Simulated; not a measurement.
BeSiAs₂ (chalcopyrite, I-42d) under volume change, DFT-r²SCAN with PAW potentials, shape and atoms relaxed at each volume.

| V (Å³/atom) | E − E(relaxed) (meV/atom) | P (GPa) | gap on the k-mesh (eV) |
|---|---|---|---|
| 17.228 | 47.0 | 9.57 | 1.11 |
| 17.796 | … | … | … |
| 18.364 | 4.7 | 2.72 | 1.28 |
| 18.932 | 0.0 | 0.00 | 1.34 |
| 19.500 | 4.2 | -2.33 | 1.38 |
| 20.068 | … | … | … |
| 20.636 | 34.6 | -6.05 | 1.46 |

**Question.** Fill in the missing entries.

**Answer.** 
- 17.796, E − E(relaxed) (meV/atom): 19.8
- 17.796, P (GPa): 5.88
- 17.796, gap on the k-mesh (eV): 1.20
- 20.068, E − E(relaxed) (meV/atom): 16.1
- 20.068, P (GPa): -4.33
- 20.068, gap on the k-mesh (eV): 1.42

**Question.** What does a third-order Birch–Murnaghan fit give for V₀, B₀ and B′?

**Answer.** V₀ = 18.93 Å³/atom, B₀ = 83.7 GPa, B′ = 4.1.

**Question.** How does the gap respond to pressure near equilibrium?

**Answer.** dE_g/d ln V ≈ 1.8 eV, so dE_g/dP = −(dE_g/d ln V)/B₀ ≈ -22 meV/GPa (for the gap sampled on this mesh).

The workflow started from a Materials Project entry (that database holds measured and hypothetical structures alike); the Crystallography Open Database copy checked does not list it. Whether it is the stable phase at ambient conditions was not checked. The cell was relaxed with r²SCAN under the symmetry of its start; whether a distortion lowers the energy is not shown. Spin–orbit coupling is left out wherever it is not named.

Potentials: the later of the program's two PAW sets.
